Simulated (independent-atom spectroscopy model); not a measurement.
**Er₂MnC₄: ion backscattering**

Material: Er₂MnC₄, density 8.137 g/cm³ (from a DFT-relaxed cell). Calculated for a thin film: kinematic factor at the mean atomic weight, Rutherford cross section in the laboratory frame with L'Ecuyer screening, area = atoms × cross section. Energy loss, isotope splitting and nuclear resonances are left out, resolution is ideal, and atoms about as light as the ion give no peak.

Input settings:

```yaml
task: "rbs"
elements: ["Er", "Mn", "C"]
counts: [2, 1, 4]
density: 8.137   # g/cm^3
ion: "H"
ion_energy: 0.1   # MeV
scattering_angle: 120   # deg
```

Conditions: 0.1 MeV ¹H ions, scattering angle 120°.

```
energy (keV)  assignment  relative intensity  kinematic factor  cross section (b/sr)
        77.7           C                 1.8            0.7770                  8.18
        94.6          Mn                 7.5            0.9465                   139
        98.2          Er               100.0            0.9821                   920
```
